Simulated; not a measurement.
Mo₂N:
Space group I4₁/amd, origin choice 1 (No. 141); a = b = 4.254 Å, c = 8.025 Å, α = β = γ = 90.00°

```tsv
atom	site	symmetry	x	y	z
Mo	8e	2mm.	0.0000	0.0000	0.2391
N	4b	-4m2	0.0000	0.0000	0.5000
```
(The calculation used a cell of 6 atoms; values per cell refer to that cell.)

This is the PBE-relaxed structure.

**Question.** All from DFT-PBE with PAW potentials, unless another level is named. Give the highest zone-centre frequency.

**Answer.** 611 cm⁻¹.

**Question.** Predict the bulk modulus (Birch–Murnaghan fit).

**Answer.** 289 GPa.

Space group I4_1/amd (anti-anatase). The workflow started from a Materials Project entry (that database holds measured and hypothetical structures alike); the Crystallography Open Database files this formula in space group No. 141, but the cells were not matched. Its standing as an ambient phase is unchecked. Symmetry was held in the PBE relaxation. At this level the phase is dynamically unstable (imaginary phonons). The run is not spin-polarised. As this level gives no gap, phonon frequencies hold no LO–TO term and depend on the k-mesh and smearing (Fermi–Dirac, 0.1 eV here).

Potentials: the later of the program's two PAW sets.
